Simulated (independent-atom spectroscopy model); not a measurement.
## X-ray reflectivity of La / SiO₂

Calculated: specular X-ray reflectivity by Parratt recursion with Névot-Croce roughness and Henke factors; no beam divergence or background; θ is the grazing angle of incidence, not 2θ. Photon energy 10000 eV; layers from the top.

| layer | density (g/cm³) | thickness (nm) | roughness of its top (nm) |
| --- | --- | --- | --- |
| La | 5.91 | 32.5 | 0.37 |
| SiO₂ | 2.2 | substrate | 0.72 |

```
θ (°)  log₁₀ R
 0.07    -0.03
 0.09    -0.04
 0.11    -0.05
 0.13    -0.06
 0.15    -0.07
 0.17    -0.09
 0.19    -0.11
 0.21    -0.15
 0.23    -0.20
 0.25    -0.32
 0.27    -0.64
 0.29    -0.88
 0.31    -0.99
 0.33    -1.43
 0.35    -1.53
 0.37    -1.41
 0.39    -1.60
 0.41    -2.05
 0.43    -2.08
 0.45    -1.87
 0.47    -1.93
 0.49    -2.27
 0.51    -2.63
 0.53    -2.39
 0.55    -2.24
 0.57    -2.37
 0.59    -2.74
 0.61    -2.98
 0.63    -2.71
 0.65    -2.58
 0.67    -2.70
 0.69    -3.06
 0.71    -3.29
 0.73    -3.03
 0.75    -2.89
 0.77    -2.98
 0.79    -3.29
 0.81    -3.56
 0.83    -3.35
 0.85    -3.18
 0.87    -3.22
 0.89    -3.47
 0.91    -3.78
 0.93    -3.65
 0.95    -3.46
 0.97    -3.45
 0.99    -3.64
 1.01    -3.94
 1.03    -3.94
 1.05    -3.73
```

The reflectivity stays below one half from 0.25° on. Away from its ends the grid shows 8 minima deeper than 0.02 in log₁₀ R, and log₁₀ R is -3.7 at 1.05°.
